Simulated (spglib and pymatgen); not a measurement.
## Fe2Si in P-3m1

Space group P-3m1 (No. 164); a = b = 3.900 Å, c = 4.817 Å, α = β = 90.00°, γ = 120.00°

| atom | site | symmetry | x | y | z |
|---|---|---|---|---|---|
| Fe | 2d | 3m. | 0.6667 | 0.3333 | 0.3209 |
| Fe | 1b | -3m. | 0.0000 | 0.0000 | 0.5000 |
| Fe | 1a | -3m. | 0.0000 | 0.0000 | 0.0000 |
| Si | 2d | 3m. | 0.3333 | 0.6667 | 0.1812 |

All Fe atoms are moved by 0.15 Å along [111], the rest is kept.

**Question.** Give the symmetry of the changed crystal and its independent sites.

**Answer.** Triclinic, point group 1 (order 1, from 12), Pearson symbol aP6. (No energy is implied.) Sites in one of the equivalent settings:

Space group P1 (No. 1); a = b = 3.8999 Å, c = 4.8174 Å, α = β = 90.00°, γ = 120.00°

| atom | site | symmetry | x | y | z |
|---|---|---|---|---|---|
| Fe | 1a | 1 | 0.3575 | 0.6909 | 0.7033 |
| Fe | 1a | 1 | 0.6909 | 0.3575 | 0.3451 |
| Fe | 1a | 1 | 0.0242 | 0.0242 | 0.5242 |
| Fe | 1a | 1 | 0.0242 | 0.0242 | 0.0242 |
| Si | 1a | 1 | 0.6667 | 0.3333 | 0.8188 |
| Si | 1a | 1 | 0.3333 | 0.6667 | 0.1812 |

Structure: Materials Project mp-22787, relaxed with DFT. Analysis: spglib and pymatgen, 0.01 Å.
